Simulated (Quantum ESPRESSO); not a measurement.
```xyz
4
Lattice="2.1085 1.2174 6.6172 -2.1085 1.2174 6.6172 0.0000 -2.4347 6.6172" Properties=species:S:1:pos:R:3 pbc="T T T"
Na     0.0000     0.0000     9.9257
La     0.0000     0.0000     0.0000
S      0.0000     0.0000    14.8020
S      0.0000     0.0000     5.0495
```
The cell comes from the Materials Project (a computed structure). It is NaLaS2 in R-3m; whether this form has been observed was not checked. Stability against distortions was not tested. The run has no spin polarisation.

A lattice sum over point charges, one formal value an element (Na +1, La +3, S -2), with no Sternheimer factor, costs far less than a self-consistent run. Taken along the main axis of each site's self-consistent tensor, it gives:

```tsv
site	V along that axis, point charges (a.u.)
La (atom 2)	-0.010
```

**Question.** How do the values of PBE PAW (JTH datasets; density from pw.x of a modified build of Quantum ESPRESSO, gradients reconstructed from it by a script) compare?

**Answer.** 
```
site  Vzz, PAW (a.u.)  PAW over point charges
----  ---------------  ----------------------
La              0.557                     -56
```
Along that axis the sign differs on La.  Cores are frozen. La had no test against all-electron runs. Spin–orbit coupling is left out, a limit on La.
